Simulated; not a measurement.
The start is a relaxed WC cell displaced along its unstable phonon at q = (½, ½, 0) of its primitive reciprocal cell (147i cm⁻¹), largest move 0.15 Å. A full variable-cell relaxation at zero pressure is run with PBE (plane waves to 420 eV, PAW, scalar-relativistic). First-step values are on the input's coarse k-mesh.

Input (later rounds restart from its end on a renewed k-mesh):
Input:
```yaml
crystal:
  lattice:
    - [0, 4.380042691, 4.380042691]
    - [2.1900213455, 2.1900213455, 4.380042691]
    - [2.1900213455, 2.1900213455, 0]
  atoms:
    - { symbol: C, position: [0, -0.0342462416, 0.0342462416] }
    - { symbol: C, position: [0.5, 0.0342462416, 0.9657537584] }
    - { symbol: W, position: [0, 0.4684891706, 0.5315108294] }
    - { symbol: W, position: [0.5, 0.5315108294, 0.4684891706] }
basis: { ecutwfc: 420, ecutrho_ratio: 4, xc_grid: 2, fft_grid_basis: typed }
kpoints: { mp_grid: { grid: [13, 13, 13] } }
hamiltonian:
  xc: pbe
  dispersion: none
  pseudopotentials: { paw: { folder: ./paw }, kind: paw }
scf: { occupations: { method: fermi_dirac, width: 0.05 } }
relax: { f_tol: 0.01, max_steps: 100, cell: { stress_tol: 0.02 } }
output: { forces: true, stress: true }
```

**Question.** Which atoms feel the largest initial force, and how large is it?

**Answer.** 0.58 eV/Å, on C1, C2 (atoms numbered as listed).

**Question.** How much energy is released per atom?

**Answer.** 0.02 eV/atom.

**Question.** Does it find its way back to the structure it was made from?

**Answer.** It does not go back: it reaches P4/nmm (No. 129), 0.03 eV/atom below the parent.

**Question.** How do the shortest distances between atoms change?

**Answer.** The closest pairs of elements (up to four, under 3.6 Å), start → end: C–W 2.18 → 2.18 Å; C–C 2.89 → 2.96 Å; W–W 2.91 → 2.93 Å.

**Question.** What band gap does the relaxed structure have at this level?

**Answer.** No gap (metallic).

**Question.** Give the final cell and atomic positions.

**Answer.** 
```cif
data_C2W2
_chemical_formula_sum 'C2 W2'
_space_group_name_H-M_alt 'P4/nmm :1'
_space_group_IT_number 129
_space_group_name_Hall 'P 4ab 2ab -1ab'
_cell_length_a 3.06249
_cell_length_b 3.06249
_cell_length_c 4.48782
_cell_angle_alpha 90.000
_cell_angle_beta 90.000
_cell_angle_gamma 90.000
loop_
_space_group_symop_operation_xyz
  'x, y, z'
  '-y+1/2, x+1/2, z'
  '-x, -y, z'
  'y+1/2, -x+1/2, z'
  'x+1/2, -y+1/2, -z'
  '-y, -x, -z'
  '-x+1/2, y+1/2, -z'
  'y, x, -z'
  '-x+1/2, -y+1/2, -z'
  'y, -x, -z'
  'x+1/2, y+1/2, -z'
  '-y, x, -z'
  '-x, y, z'
  'y+1/2, x+1/2, z'
  'x, -y, z'
  '-y+1/2, -x+1/2, z'
loop_
_atom_site_label
_atom_site_type_symbol
_atom_site_symmetry_multiplicity
_atom_site_Wyckoff_symbol
_atom_site_fract_x
_atom_site_fract_y
_atom_site_fract_z
_atom_site_occupancy
C1 C 2 c 0.00000 0.50000 0.27500 1
W1 W 2 c 0.50000 0.00000 0.22065 1
```

Final values are on a 15×15×11 k-mesh of the relaxed cell. No spin polarisation in the result.

The run could not lose the symmetry of its start, so the end can be a saddle point.

Of the parent cell (Fm-3m (No. 225)): The first start was generated by placing the elements on the sites of a structure type. Materials Project lists a structure of WC in the same space group, Fm-3m (No. 225); the sites were not compared with it, nor with measured phases. Known forms of WC include space group No. 187.

The relaxed structure here is a generated cell of WC: the first start was made by placing the elements on the sites of a structure type, and the end was not matched to a known phase here, so it may be hypothetical. Known forms of WC include space group No. 187.
